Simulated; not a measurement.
**Understanding FrBr (zincblende structure) from first principles**

Computed with an electronic-structure code (plane waves, PAW, 600 eV cutoff): PBEsol, scalar-relativistic, no spin polarisation, Γ-centred 6×6×6 mesh, 0.05 eV Gaussian smearing. The datasets are the program's generated set soft_2.

This is a trial structure made by placing the elements on a prototype's sites, so it needn't be the stable form.

The relaxed structure (symmetry read at 0.01 Å). It takes space group F-43m (No. 216, cubic). Conventional cell: a = 8.170 Å, b = 8.170 Å, c = 8.170 Å, α = 90.00°, β = 90.00°, γ = 90.00°. Fr (site symmetry -43m) has 4 Br at 3.54 Å as nearest neighbours. Br (site symmetry -43m) is surrounded by 4 Fr at 3.54 Å. (Shells end 15 % past the nearest neighbour.)

Task: Should it be a metal or an insulator?

Result: Formal charges Fr⁺, Br⁻ balance and leave closed shells on every ion, so a band insulator is expected, and the gap is 3.74 eV.

Task: What kind of gap is it?

Result: It is indirect: 3.74 eV, against 4.03 eV for the smallest direct gap. Within 0.6 eV of the edges the projected states are 95 % Br 4p at the top of the valence band and 88 % Fr 7s at the bottom of the conduction band. The lowest excitation takes an electron from Br back to Fr, as in ionic insulators.

Task: How stiff is it, in energy terms?

Result: B0·V0 = 7.8 GPa × 68.23 Å³ = 3.31 eV/atom sets the scale: near the minimum ΔE ≈ ½ B0 V0 x², with x = V/V0 − 1, and a pressure of 0.08 GPa squeezes the volume by about 1 %. At the ends of the curve: x = −4.1 % predicts 2.8 meV/atom and the run gives 3.0; x = +3.9 % predicts 2.5 meV/atom and the run gives 2.3. Compression costs more and expansion less than the parabola says, since the crystal stiffens as it shrinks; B0′ measures that.

Task: Which Debye temperature follows from the elastic moduli?

Result: K = 7.8 GPa and G = 0.7 GPa (Hill). With a density of 3.689 g/cm³ (mean mass 151.5 u, 68.17 Å³/atom), K = 7.81 and G = 0.74 GPa from the unrounded constants, v_l = √((K + 4G/3)/ρ) = 1540 m/s and v_t = √(G/ρ) = 450 m/s. The mean [(1/v_l³ + 2/v_t³)/3]^(−1/3) is 510 m/s, and θ_D = (ħ/k_B)(6π²/V)^(1/3) v_m ≈ 37 K, with V the volume an atom.

All results together:

- Volume: 68.17 Å³/atom
- Band gap: 3.74 eV
- Smallest direct gap: 4.03 eV
- Formation energy from the elements (0 K, uncorrected): -1.63 eV/atom
- Bulk modulus (Birch–Murnaghan): 7.8 GPa
- Pressure derivative B0′: 5.0
- Shear modulus (Hill): 0.7 GPa
- Young's modulus: 2.2 GPa
- Poisson's ratio: 0.45
- Elastically stable: barely (least eigenvalue 0.6 GPa), so the shear moduli are uncertain

Kohn–Sham gaps of semilocal functionals lie under measured ones, often by a third or more. No spin–orbit coupling, a notable omission for heavy elements. The program warned that the potential is rough where the density is thin (voids or gaps), so long spacings are poorly fixed.

Wall time of the runs with 2 atoms in the input, where recorded: PBEsol single point (5 runs), 3.2 to 18 s each; PBEsol elastic-constant run, 66 s. They ran on 4 threads (processor not recorded). Launch command: `dft run input.yaml --threads 4 --pin off --max-ram 4096MiB --backend cpu --events-out ev --progress --plain --runs-dir out`. The times give a sense of scale, and aren't a controlled comparison. The program was a development build.
